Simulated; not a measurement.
How far is this CoSi4 from the hull?

Computed with DFT PBE, scalar-relativistic, plane waves, PAW. Settings: cutoff 420 eV, Γ-centred meshes spaced at most about 0.3 Å⁻¹, and about 0.25 Å⁻¹ or finer for metals (2π included), Gaussian smearing. No spin polarisation.

Formation energies are uncorrected and refer to the elements' standard structures at the same level.

All energies are static (0 K, no zero-point motion).

The competitors are the elements and 5 reference phases of this chemical system (from databases or known types: Co2Si, Co3Si, CoSi, CoSi2, CoSi3), relaxed at the same level; other known phases may be missing.

The candidate was reached from: random cell.

Space group P4/mmm (No. 123). a = 5.164 Å, b = 5.164 Å, c = 2.644 Å, α = 90.00°, β = 90.00°, γ = 90.00°
```tsv
atom	site	symmetry	x	y	z
Co	1a	4/mmm	0.0000	0.0000	0.0000
Si	4k	m.2m	0.7316	0.7316	0.5000
```

The lowest competing mixture at this composition:

```
phase      space group             source  share of atoms  ΔE_f (eV/atom)
   Si                -            element          0.4000         -0.0007
CoSi2  Fm-3m (No. 225)  Materials Project          0.6000          -0.468
```

The lowest database cell of Si (-0.0007) lies slightly below the reference, hence the non-zero entry.

Task: What are the hull's energy here, the candidate's formation energy and its margin?

Result: The hull lies at -0.281 eV/atom, the weighted sum of the last column. The candidate has -0.189 eV/atom, which is 92 meV/atom above it (93 meV/atom from unrounded values). The candidate matches no cell in the subsets of the Crystallography Open Database and the Materials Project at hand. It is metastable at best. Checks: no imaginary mode on a 1×1×4 q mesh. It holds Si–Si units of three or more atoms (shortest 2.39 Å).
